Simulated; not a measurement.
LiTaO3:
```cif
data_LiO3Ta
_chemical_formula_sum 'Ta1 Li1 O3'
_space_group_name_H-M_alt 'P4mm'
_space_group_IT_number 99
_space_group_name_Hall 'P 4 -2'
_cell_length_a 3.91965
_cell_length_b 3.91965
_cell_length_c 3.99915
_cell_angle_alpha 90.000
_cell_angle_beta 90.000
_cell_angle_gamma 90.000
loop_
_atom_site_label
_atom_site_type_symbol
_atom_site_symmetry_multiplicity
_atom_site_Wyckoff_symbol
_atom_site_fract_x
_atom_site_fract_y
_atom_site_fract_z
_atom_site_occupancy
Ta1 Ta 1 b 0.50000 0.50000 0.40862 1
Li1 Li 1 a 0.00000 0.00000 0.15064 1
O1 O 1 b 0.50000 0.50000 0.86650 1
O2 O 2 c 0.00000 0.50000 0.34012 1
```

Relaxed with PBEsol.

Problem. Give the optical modes at the zone centre with their infrared activity from DFPT, DFT-PBEsol with PAW potentials.

Solution. Transverse frequencies, without the LO–TO term; a row sums one degenerate level.

| ω (cm⁻¹) | degeneracy | IR ((D/Å)²/amu) | activity | symmetry |
|---|---|---|---|---|
| 187 | 2 | 61.97 | IR | E |
| 207 | 2 | 0.40 | IR | E |
| 215 | 1 | 1.81 | IR | A1 |
| 266 | 1 | 0.00 | IR-inactive | B1 |
| 301 | 2 | 2.53 | IR | E |
| 309 | 1 | 18.98 | IR | A1 |
| 607 | 2 | 66.59 | IR | E |
| 692 | 1 | 33.42 | IR | A1 |

Problem. How high does the top mode go among those that the LO–TO term moves?

Solution. 870 cm⁻¹ for q along x, 870 cm⁻¹ for q along y, 907 cm⁻¹ for q along z.

The start of the workflow was typed in or built on a structure type; neither database checked (COD, Materials Project) lists it. It is not the phase usual at ambient conditions (space group No. 161). Symmetry was held in the PBEsol relaxation; of distortions, only those at the zone centre were tested. The run is not spin-polarised. Scalar-relativistic: spin–orbit coupling is off unless named, which matters more the heavier the elements.

Potentials: the earlier of the program's two PAW sets. The files were generated under PBE; for other functionals the program regenerates the frozen cores, and for LDA and PBEsol the local potential too.
